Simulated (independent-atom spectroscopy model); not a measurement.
# Angle-resolved photoemission from 0.34 nm GaP on Si

Simulated: angle-resolved photoelectron peak ratio of a uniform film on a substrate, with effective attenuation lengths from TPP-2M inelastic mean free paths (nominal band gaps) corrected for elastic scattering by the single-scattering albedo, Dirac-Hartree-Slater cross sections, magic-angle geometry in the dipole approximation. Angles are from the surface normal. Film GaP (3.85 g/cm³) on Si (2.33 g/cm³), photon energy 1486.7 eV, peaks Ga 2p3/2 (film) and Si 2s (substrate).

Attenuation lengths: 0.878 nm for the film peak in the film, 2.51 nm for the substrate peak in the film and 2.75 nm in the substrate.

The ratio is R = R∞·[1 − exp(−d/(L_f cos θ))]/exp(−d/(L_s cos θ)), with L_f and L_s the first two lengths and R∞ = 3.280 the ratio of the bulk signals, which holds the third.

| emission angle (°) | film/substrate ratio |
| --- | --- |
| 0 | 1.21 |
| 10 | 1.22 |
| 20 | 1.28 |
| 30 | 1.38 |
| 40 | 1.55 |
| 45 | 1.67 |
| 50 | 1.83 |
| 55 | 2.04 |
